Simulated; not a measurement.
Input and command of a calculation (plane waves; scalar-relativistic PAW potentials unless the input names others):

```yaml
crystal:
  lattice:
    - [3.6764217585, -1.0e-10, 0.0]
    - [-1.8382108792, 3.1838746379, 0.0]
    - [0.0, 0.0, 6.2362181557]
  atoms:
    - { symbol: Al, position: [0.0, 0.0, 0.9933475436] }
    - { symbol: B, position: [0.6666666667, 0.3333333333, 0.490184161] }
    - { symbol: As, position: [0.6666666667, 0.3333333333, 0.1554817687] }
    - { symbol: As, position: [0.0, 0.0, 0.5973865367] }
basis:
  ecutwfc: 500
kpoints:
  mp_grid: { grid: [12, 12, 6] }
hamiltonian:
  xc: r2scan
scf:
  occupations: { method: fermi_dirac, width: 0.3 }
  n_extra_bands: 0
  max_iter: 100
output:
  forces: true
  eigenvalues: true
  stress: true
```

```bash
dft run input.yaml --threads 1 --pin off --max-ram 2560MiB --backend cpu --events-out ev --progress --plain --runs-dir out
```

Question: What will the program do with this input?

Answer: The program refuses it, because of too few bands (scf.n_extra_bands: not typed → 0). Also changed, but not at fault: scf.occupations: {"method": "gaussian", "width": 0.02} → {"method": "fermi_dirac", "width": 0.3}. With the sound run's settings it is accepted.

Abridged log:
```
Error: inconsistent input (scf.n_extra_bands, scf.occupations.method): n_bands = 18 leaves no empty band above the 18 bands per channel that the deck's 36 electrons occupy, and the occupations search for the Fermi level (a smearing at a finite width, or tetrahedra): a level found among occupied bands alone can fill a metal as an insulator; raise scf.n_extra_bands until at least 19 bands are solved (omitted, it auto-derives to 24) (see scf.n_extra_bands in the input reference)
```